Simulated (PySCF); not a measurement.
## F4Se (SMILES F[Se](F)(F)F): values from several kinds of calculation

**Molecular properties.** Dipole moment: 1.98 D (M06-2X/def2-TZVP, PySCF) [1]. Dipole moment: 2.05 D (PBE/def2-TZVP, PySCF) [2]. Dipole moment: 1.78 D (PBE/def2-TZVP, PySCF) [1]. Dipole moment: 2.08 D (r2SCAN/def2-TZVP, PySCF) [2]. Highest occupied level: -11.93 eV (M06-2X/def2-TZVP, PySCF) [1]. Highest occupied level: -9.19 eV (PBE/def2-TZVP, PySCF) [2]. Highest occupied level: -8.73 eV (PBE/def2-TZVP, PySCF) [1]. Highest occupied level: -9.61 eV (r2SCAN/def2-TZVP, PySCF) [2]. Mean static polarisability: 28.9 bohr³ (M06-2X/def2-TZVP, PySCF) [1]. Mean static polarisability: 30.7 bohr³ (PBE/def2-TZVP, PySCF) [1]. Mean static polarisability: 30.5 bohr³ (PBE/def2-TZVP, PySCF) [2]. Mean static polarisability: 29.6 bohr³ (r2SCAN/def2-TZVP, PySCF) [2]. Orbital gap: 9.91 eV (M06-2X/def2-TZVP, PySCF) [1]. Orbital gap: 4.93 eV (PBE/def2-TZVP, PySCF) [1]. Orbital gap: 5.69 eV (PBE/def2-TZVP, PySCF) [2]. Orbital gap: 6.26 eV (r2SCAN/def2-TZVP, PySCF) [2].

[1] gas phase, see-saw structure (C2v), geometry TPSSh-D3(BJ)/def2-SVP. [2] gas phase, square-pyramidal structure (C4v), which is not a minimum, geometry PBE0-D3(BJ)/def2-SVP.

Read each number with its level of theory and its structure.
